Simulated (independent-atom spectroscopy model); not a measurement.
Model calculation of the specular X-ray reflectivity by Parratt recursion with Névot-Croce roughness and Henke factors; no beam divergence or background; θ is the grazing angle of incidence, not 2θ. Photon energy 6930.3 eV (λ = 1.7890 Å).

Task: A film of Pt lies on Al₂O₃ (density 3.95 g/cm³, roughness 0.43 nm). What thickness, density and surface roughness give this curve?

(θ (°), log₁₀ R): (0.080, -0.01), (0.110, -0.02), (0.140, -0.03), (0.170, -0.03), (0.200, -0.04), (0.230, -0.04), (0.260, -0.05), (0.290, -0.06), (0.320, -0.07), (0.350, -0.08), (0.380, -0.08), (0.410, -0.10), (0.440, -0.11), (0.470, -0.12), (0.500, -0.14), (0.530, -0.17), (0.560, -0.20), (0.590, -0.26), (0.620, -0.36), (0.650, -0.53), (0.680, -0.73), (0.710, -0.93), (0.740, -1.04), (0.770, -1.28), (0.800, -1.34), (0.830, -1.38), (0.860, -1.68), (0.890, -1.75), (0.920, -1.65), (0.950, -1.85), (0.980, -2.21), (1.010, -2.04), (1.040, -1.95), (1.070, -2.24), (1.100, -2.65), (1.130, -2.35), (1.160, -2.23), (1.190, -2.50), (1.220, -3.07), (1.250, -2.73), (1.280, -2.49), (1.310, -2.67), (1.340, -3.31), (1.370, -3.25), (1.400, -2.80), (1.430, -2.81), (1.460, -3.28), (1.490, -4.03), (1.520, -3.22), (1.550, -3.01)

Result: The curve was made with thickness 34.4 nm, density 18.77 g/cm³ and roughness 0.74 nm. In a fit the fringe spacing fixes the thickness, the fringe contrast, and the critical angle where the film's is the higher one, the density, and the decay at high angle the roughness. Three successive clear minima on this grid, from 1.22° to 1.49°, give λ/(2Δsin θ) ≈ 38 nm without a refraction correction.
